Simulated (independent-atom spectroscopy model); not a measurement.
**Angle-resolved photoemission from 0.34 nm Cr on SiO₂**

Model calculation of the angle-resolved photoelectron peak ratio of a uniform film on a substrate, with effective attenuation lengths from TPP-2M inelastic mean free paths (nominal band gaps) corrected for elastic scattering by the single-scattering albedo, Dirac-Hartree-Slater cross sections, magic-angle geometry in the dipole approximation. Angles are from the surface normal. Film Cr (6.75 g/cm³) on SiO₂ (2.2 g/cm³), photon energy 9251.7 eV, peaks Cr 1s (film) and Si 1s (substrate).

Attenuation lengths: 4.00 nm for the film peak in the film, 8.29 nm for the substrate peak in the film and 15.2 nm in the substrate.

The ratio is R = R∞·[1 − exp(−d/(L_f cos θ))]/exp(−d/(L_s cos θ)), with L_f and L_s the first two lengths and R∞ = 6.790 the ratio of the bulk signals, which holds the third.

```tsv
emission angle (°)	film/substrate ratio
0	0.576
10	0.585
20	0.613
30	0.665
40	0.752
45	0.814
50	0.896
55	1.00
```
